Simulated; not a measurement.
LaTe₂ in space group P4/nmm (No. 129; Te on 2a, Te on 2c, La on 2c) at seven volumes, DFT-PBE with PAW potentials, shape and atoms relaxed at each. One row is withheld.

```csv
V (Å³/atom),P (GPa)
29.354,6.04
30.322,3.71
31.290,1.71
32.258,0.00
33.225,?
34.193,-2.71
35.161,-3.78
```

Task: Fit the shown pressures and predict the withheld one.

Result: P = (3/2)B₀(x^(7/2) − x^(5/2))[1 + (3/4)(B′ − 4)(x − 1)] with x = (V₀/V)^(2/3). Least squares on the six rows gives V₀ = 32.260 Å³/atom, B₀ = 52.5 GPa, B′ = 4.17. At V = 33.225, x = 0.9805 and P = -1.46 GPa. The run itself gave -1.46 GPa.

The workflow started from an entry of the Crystallography Open Database (COD), which files this formula under 2 space groups. Whether it is the stable phase at ambient conditions was not checked. The cell was relaxed with PBE under the symmetry of its start; its stability against distortions is not shown here. Spin–orbit coupling is left out wherever it is not named.

Potentials: the later of the program's two PAW sets.
